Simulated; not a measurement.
**InF₃ under compression: one row to predict**

The structure comes from a generated guess, relaxed at this level; another structure or a mixture of phases may lie lower.

Method: DFT PBE, scalar-relativistic, plane waves, PAW. The final run on the 4-atom cell used 420 eV, a Γ-centred 6×6×6 mesh, 0.02 eV smearing and no spin polarisation.

```cif
data_structure
_symmetry_space_group_name_H-M 'Pm-3m'
_symmetry_Int_Tables_number 221
_cell_length_a 4.1886
_cell_length_b 4.1886
_cell_length_c 4.1886
_cell_angle_alpha 90.000
_cell_angle_beta 90.000
_cell_angle_gamma 90.000
_cell_volume 73.49
loop_
_atom_site_label
_atom_site_type_symbol
_atom_site_symmetry_multiplicity
_atom_site_Wyckoff_symbol
_atom_site_fract_x
_atom_site_fract_y
_atom_site_fract_z
_atom_site_occupancy
In1 In 1 b 0.50000 0.50000 0.50000 1
F1 F 3 c 0.00000 0.50000 0.50000 1
```

The cell was set to several volumes, with shape and atoms relaxed at each where symmetry leaves them free. Pressure is positive in compression, and energies count from the lowest row.

| row | V (Å³/atom) | P (GPa) | ΔE (meV/atom) | gap on mesh (eV) |
| --- | --- | --- | --- | --- |
| 1 | 16.168 | 14.57 | 88.9 | 4.55 |
| 2 | 16.719 | ? | ? | ? |
| 3 | 17.270 | 6.05 | 19.7 | 4.21 |
| 4 | 17.821 | 2.78 | 4.7 | 3.92 |
| 5 | 18.372 | 0.03 | 0.0 | 3.63 |
| 6 | 18.923 | -2.28 | 3.9 | 3.36 |
| 7 | 19.475 | -4.22 | 15.2 | 3.11 |
| 8 | 20.209 | -6.33 | 39.6 | 2.79 |

Task: Find B = −V·ΔP/ΔV from rows 4 and 6 and from rows 1 and 3, and from the two its slope B′ and its value B0 at zero pressure.

Result: Rows 4 and 6 give −(17.821 + 18.923)/2 × (-2.28 − (2.78))/(18.923 − 17.821) = 84.4 GPa at a mean pressure of 0.25 GPa. Rows 1 and 3 give −(16.168 + 17.270)/2 × (6.05 − (14.57))/(17.270 − 16.168) = 129.3 GPa at a mean pressure of 10.31 GPa. So B′ = (129.3 − 84.4)/(10.31 − (0.25)) = 4.46 and B0 = 84.4 − 4.46 × (0.25) = 83.3 GPa. A third-order Birch–Murnaghan fit to all the energies gives B0 = 83.7 GPa and B′ = 4.7.

Task: Estimate the pressure and energy of row 2.

Result: From row 5, V0 = 18.372 × (1 + (0.03)/83.3) = 18.379 Å³/atom. Murnaghan's form P = (B0/B′)·[(V0/V)^B′ − 1] gives (83.3/4.46) × [(18.379/16.719)^4.46 − 1] = 9.81 GPa; the computed pressure is 9.94 GPa, so the estimate is off by -0.13 GPa. The work of compression from row 3, with the mean of the two pressures, gives ΔE = 19.7 + (9.81 + 6.05)/2 × (17.270 − 16.719)/160.2 × 1000 = 47.0 meV/atom (1 eV/Å³ = 160.2 GPa); the computed value is 47.0 meV/atom.

Task: Fit the gap against pressure through the other rows and estimate it at the computed pressure of row 2.

Result: Over the 7 rows the mean pressure is 1.5143 GPa and the mean gap is 3.653 eV. The sums of products of deviations are S_xx = 303.6 and S_xy = 25.6, so the slope is 25.6/303.6 = 0.08432 (r = 0.97, rms misfit 0.15 eV). At 9.94 GPa the line gives 3.653 + (0.08432) × (9.94 − 1.5143) = 4.36 eV. The computed value is 4.39 eV, so the line is off by -0.03 eV, no more than the largest miss among the fitted rows (0.20 eV). The rows follow a line poorly: the gap bends, or the lowest transition changes along the series.

Kohn–Sham gaps at this level usually fall short of measured ones. All volumes keep the k mesh of the relaxed cell. A later test with randomly moved atoms came back to the same energy, though modes that don't fit the test's cell weren't probed.

Wall times with 4 atoms in the input, where recorded: PBE single point (7 runs), 0.97 to 1.4 s each; PBE cell relaxation (2 runs), 3.7 to 3.9 s each. They ran on one thread of Intel Xeon 6975P-C (Granite Rapids). Launch command: `dft run input.yaml --threads 1 --pin off --max-ram 2560MiB --backend cpu --events-out ev --progress --plain --runs-dir out`. The times give a sense of scale, and aren't a controlled comparison. The hosts were shared, and the program was a development build.
